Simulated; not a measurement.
**SiO2 (space group Fd-3m): scan of one atom of the cell**

Relaxed SiO2 (space group Fd-3m):

```xyz
6
Lattice="0.0000 3.7006 3.7006 3.7006 0.0000 3.7006 3.7006 3.7006 0.0000" Properties=species:S:1:pos:R:3 pbc="T T T"
Si     5.5510     5.5510     5.5510
Si     3.7006     3.7006     3.7006
O      2.7755     2.7755     4.6258
O      2.7755     4.6258     2.7755
O      4.6258     4.6258     4.6258
O      4.6258     2.7755     2.7755
```

In each cell atom 5 (O, nearest neighbour Si at 1.602 Å; its periodic images, 5.2 Å or more away, move with it) moves by s·(1.000, 0.000, 0.000) (along Cartesian x), the rest being held.

These are r2SCAN (plane waves to 500 eV, PAW, scalar-relativistic) values and carry that method's errors. k mesh 6×6×6 (Γ-centred), Fermi-Dirac smearing 0.05 eV. Energies are smeared free energies. Stress and pressure are positive under compression. F∥ is the force on the atom along that direction. F⊥ is the part of the force across the line. SiO2 was relaxed with its symmetry unable to fall. This is a high-temperature form of SiO2. The zero of ΔE is the undisplaced structure.

```tsv
s (Å)	ΔE (meV/cell)	F∥ (eV/Å)	P (GPa)	|F⊥| (eV/Å)
-0.320	1251	7.564	3.90	10.188
-0.256	810	6.205	2.55	7.920
-0.192	459	4.735	1.46	5.790
-0.128	205	3.192	0.66	3.782
-0.064	51	1.606	0.16	1.867
0.000	0	0.000	0.00	0.000
0.064	51	-1.606	0.16	1.867
0.128	205	-3.192	0.66	3.782
0.192	459	-4.735	1.46	5.790
0.256	810	-6.205	2.55	7.920
0.320	1251	-7.564	3.90	10.188
```

Summary:

```
Quantity                                                                                                                                           Result
--------------------------------------------------------  -----------------------------------------------------------------------------------------------
Energy at s = 0.320 Å                                                                                                                       1251 meV/cell
Force along the line at s = -0.320 Å                                                                                                            7.56 eV/Å
Symmetry of the curve                                                                                                       even: the same for both signs
Shape of the curve                                                                         a single well with its minimum at or next to zero displacement
Force constant k = d²E/ds² at s = 0 (finite differences)                                                                                       25.1 eV/Å²
Harmonic estimate at the end of the scan                  ½ks² = 1287 meV/cell against the computed 1251 meV/cell, so the well is close to harmonic there
```

(For displaced atoms, the force is minus the slope of the energy, and its curvature is a force constant, which sets phonon frequencies.)
